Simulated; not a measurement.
Is this MgSe5 stable against decomposition?

Method: DFT PBE, scalar-relativistic, plane waves, PAW. All cells share a 420 eV cutoff and Γ-centred k meshes spaced at most about 0.3 Å⁻¹ (about 0.25 or finer for metals, 2π included). No spin polarisation.

Formation energies are uncorrected and refer to the elements' standard structures at the same level.

Temperature and zero-point effects are left out. The reference form of Se is held partly by dispersion forces, which this level lacks.

The competitors are the elements and 2 reference phases of this chemical system (from databases or known types: MgSe, MgSe2), relaxed at the same level; other known phases may be missing.

The candidate was reached from: random cell.

```yaml
crystal:
  lattice:
    - [4.98846, 0.00000, 0.00000]
    - [-2.49423, 4.32013, 0.00000]
    - [0.00000, 0.00000, 9.80238]
  atoms:
    - { symbol: Mg, position: [0.00000, 0.00000, 0.50000] }
    - { symbol: Se, position: [0.33333, 0.66667, 0.00000] }
    - { symbol: Se, position: [0.66667, 0.33333, 0.00000] }
    - { symbol: Se, position: [0.00000, 0.00000, 0.00000] }
    - { symbol: Se, position: [0.00000, 0.00000, 0.74053] }
    - { symbol: Se, position: [0.00000, 0.00000, 0.25947] }
```

The lowest competing mixture at this composition:

```tsv
phase	space group	source	share of atoms	ΔE_f (eV/atom)
Se	-	element	0.6667	0.000
MgSe	P6_3mc (No. 186)	Materials Project	0.3333	-1.261
```

Q: What are the hull's energy here, the candidate's formation energy and its margin?

A: The hull lies at -0.420 eV/atom, the weighted sum of the last column. The candidate has 0.524 eV/atom, which is 0.94 eV/atom above it. The candidate matches no cell in the subsets of the Crystallography Open Database and the Materials Project at hand. A phase this far over the hull is unlikely to be made. It holds Se–Se units of three or more atoms (shortest 2.54 Å).
